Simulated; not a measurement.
Question: Free-standing sheets of PtSe2, 1T layer and WP4Si2, MA2Z4 (prismatic core, outer Z over the empty site)-type layer are relaxed with DFT-PBE with PAW potentials. Aligned at the vacuum level, what band offsets and what type of junction result?

Answer: PtSe2: VBM -5.73, CBM -4.35 eV; WP4Si2: VBM -5.06, CBM -4.54 eV. Valence offset 0.67 eV (WP4Si2 higher), conduction offset 0.19 eV (WP4Si2 lower): type I (straddling).

Mismatch of the primitive lattice constants: 3.748 against 3.478 Å, 7.8 %.

Natural alignment of Kohn–Sham levels: no interface dipole, strain or quasiparticle shift.

All cells were relaxed under the symmetry of their starts (and spin orders); stability against distortions was not tested throughout. Rows with no word on spin ran without spin polarisation. Scalar-relativistic: spin–orbit coupling is off unless named, which matters more the heavier the elements. Constructed layers (a layer type filled with these elements): WP4Si2, MA2Z4 (prismatic core, outer Z over the empty site)-type layer.

Potentials: the later of the program's two PAW sets.

Edges and masses are those of Kohn–Sham bands, whose gap is no quasiparticle gap.
